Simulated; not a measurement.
Each is relaxed and computed with DFT-r²SCAN with PAW potentials. Which is the only metal?
A. GeTePt, P2_13 (Ge on 4a, Te on 4a, Pt on 4a)
B. Zr5Ge3, P6_3/mcm (Zr on 6g, Zr on 4d, Ge on 6g)
C. KLaGeS4, P2_1 (Pearson symbol mP14)
D. TiNi4GeO8, F-43m (Pearson symbol cF56)

B, Zr5Ge3, P6_3/mcm (Zr on 6g, Zr on 4d, Ge on 6g). Zr5Ge3: metal; TiNi4GeO8: gap 2.07 eV (indirect); GeTePt: gap 0.37 eV (indirect); KLaGeS4: gap 2.84 eV (indirect). Spin orders computed, not proven ground states: TiNi4GeO8, F-43m (Pearson symbol cF56) ferromagnetic. Standing as an ambient phase not checked: Zr5Ge3, P6_3/mcm (Zr on 6g, Zr on 4d, Ge on 6g); TiNi4GeO8, F-43m (Pearson symbol cF56); GeTePt, P2_13 (Ge on 4a, Te on 4a, Pt on 4a); KLaGeS4, P2_1 (Pearson symbol mP14). Perhaps ordered models of mixed-site phases: TiNi4GeO8, F-43m (Pearson symbol cF56). All cells were relaxed under the symmetry of their starts (and spin orders); stability against distortions was not tested throughout. Rows with no word on spin ran without spin polarisation. No Hubbard U is applied. Spin–orbit coupling is left out wherever it is not named.

Potentials: the later of the program's two PAW sets.
